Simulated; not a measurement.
In (body-centred tetragonal), relaxed and computed with several functionals (plane waves, PAW).

```tsv
functional	a (Å)	c (Å)	V (Å³/atom)
r²SCAN+D4	3.387	4.512	25.89
PBE+D3(BJ)	3.394	4.525	26.07
PBEsol	3.373	4.493	25.56
PBE	3.453	4.604	27.45
LDA	3.332	4.432	24.61
r²SCAN	3.404	4.535	26.28
```

Relaxed far from the usual cell of the phase: In, body-centred tetragonal with r²SCAN+D4; In, body-centred tetragonal with PBE+D3(BJ); In, body-centred tetragonal with PBEsol; In, body-centred tetragonal with PBE; In, body-centred tetragonal with LDA; In, body-centred tetragonal with r²SCAN. All cells were relaxed under the symmetry of their starts (and spin orders); stability against distortions was not tested throughout. Spin–orbit coupling is left out wherever it is not named.

Potentials: the later of the program's two PAW sets.

The program is a plane-wave DFT code.
